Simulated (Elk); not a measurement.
## Polar Kerr spectrum of CrRh3 (Pm-3m)

```xyz
4
Lattice="3.7906 0.0000 0.0000 0.0000 3.7906 0.0000 0.0000 0.0000 3.7906" Properties=species:S:1:pos:R:3 pbc="T T T"
Cr    0.0000    0.0000    0.0000
Rh    0.0000    1.8953    1.8953
Rh    1.8953    1.8953    0.0000
Rh    1.8953    0.0000    1.8953
```

Geometry: a structure from the Materials Project; nothing is relaxed.

Settings: LDA, 7×7×7 k mesh, Fermi–Dirac smearing of 0.05 eV. Elk is version 11.2.3 with local patches, all-electron APW+lo. Site moments are integrated in spheres about the atoms. Seed fields start moments on Cr1↑, Rh2↓, Rh3↓, Rh4↓.

Spin–orbit coupling is on, with moments along z. The ground state is converged again, to looser thresholds, on a 10×10×10 mesh, where the moments are read and the optical conductivity of independent particles is summed with a Lorentzian width of 0.4 eV and a Drude term of the same width. θ + iε = −σxy/(σxx √(1 + 4πiσxx/ω)) for light along z, polarised along x, and the spin magnetisation along +z, which has the majority spins' angular momentum along −z.

```
ħω (eV)  rotation θ (°)  ellipticity ε (°)  Re σxx (10¹⁵ s⁻¹)  ω Im σxy (10³⁰ s⁻²)
   0.40          -0.040             +0.017              11.65               +0.079
   0.70          -0.063             -0.017               9.31               +0.134
   1.00          -0.035             -0.058               9.07               +0.117
   1.30          -0.005             -0.056               9.52               +0.067
   1.60          +0.017             -0.055               9.84               -0.001
   1.90          +0.042             -0.044               9.72               -0.129
   2.20          +0.068             -0.018               8.88               -0.259
   2.49          +0.065             +0.033               7.87               -0.216
   2.79          +0.021             +0.050               6.93               -0.024
   3.09          +0.002             +0.030               6.25               +0.027
   3.39          +0.013             +0.013               5.63               -0.022
   3.69          +0.035             +0.028               4.92               -0.052
   3.99          +0.033             +0.066               4.33               +0.017
   4.29          -0.015             +0.090               3.89               +0.155
   4.59          -0.048             +0.058               3.58               +0.167
   4.89          -0.043             +0.036               3.37               +0.120
   5.19          -0.033             +0.038               3.19               +0.099
   5.49          -0.046             +0.057               3.08               +0.135
   5.79          -0.091             +0.047               2.96               +0.192
   6.09          -0.115             -0.002               2.86               +0.176
   6.39          -0.092             -0.062               2.71               +0.078
   6.68          -0.037             -0.077               2.50               -0.022
   6.98          -0.007             -0.060               2.25               -0.046
```

**Question.** What spin and orbital moments go with this spectrum?

**Answer.** Site moments (μB): Cr1 1.53, Rh2 -0.17, Rh3 -0.17, Rh4 -0.17. Cell moment 1.11 μB. Orbital moments in the spheres (μB, signed like the spin moments): Cr1 -0.002, Rh2 -0.016, Rh3 -0.018, Rh4 -0.016.

Elk makes no search for lower states. An unnamed-code run of the same cell ends with similar spin moments, but no second code checked the orbital moments or the optical spectrum, which moves with the basis, the empty states and the mesh. These are results for the start and cell typed. The real compound can order otherwise, in a larger cell, or not at all, since semilocal functionals at zero temperature often overstate magnetism.

The Elk run behind this (4 atoms in its input) took 14 min of wall time on 2 threads of Arm Neoverse V2. Launch command: `OMP_NUM_THREADS=2 elk`. The host was shared, so the time is rough.
